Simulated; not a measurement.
BeO (wurtzite), relaxed with PBE (plane waves, PAW): a = b = 2.712 Å, c = 4.404 Å, α = β = 90.00°, γ = 120.00°.

| Item | Result |
|---|---|
| gap (eV) | 7.45 |
| ΔH_f (eV/atom) | -2.72 |
| B₀ by P(V) fit (GPa) | 209 |
| K_Hill (GPa) | 209 |
| G_Hill (GPa) | 154 |
| ε∞ | 3.10 |
| ε0 | 7.34 |
| highest Γ mode, no LO–TO term (cm⁻¹) | 859 |
| electron conductivity mass (mₑ) | 0.58 |
| Θ_D (K) | 1240 |

### Question
The same phase is relaxed and computed with r²SCAN in the same code. What are the cell and these values now?

### Answer
a = 2.690 Å, b = 2.690 Å, c = 4.370 Å, α = 90.00°, β = 90.00°, γ = 120.00°.

- gap (eV) = 8.55
- ΔH_f (eV/atom) = -2.96
- B₀ by P(V) fit (GPa) = 225
- K_Hill (GPa) = 225
- G_Hill (GPa) = 167
- ε∞ = 2.95
- ε0 = 6.95
- highest Γ mode, no LO–TO term (cm⁻¹) = 897
- electron conductivity mass (mₑ) = 0.58
- Θ_D (K) = 1280

All cells were relaxed under the symmetry of their starts (and spin orders); stability against distortions was not tested throughout.

Potentials: the later of the program's two PAW sets.

The program is a plane-wave DFT code.

Formation energies count from the lowest solids of the elements computed at the same level, not from gases.
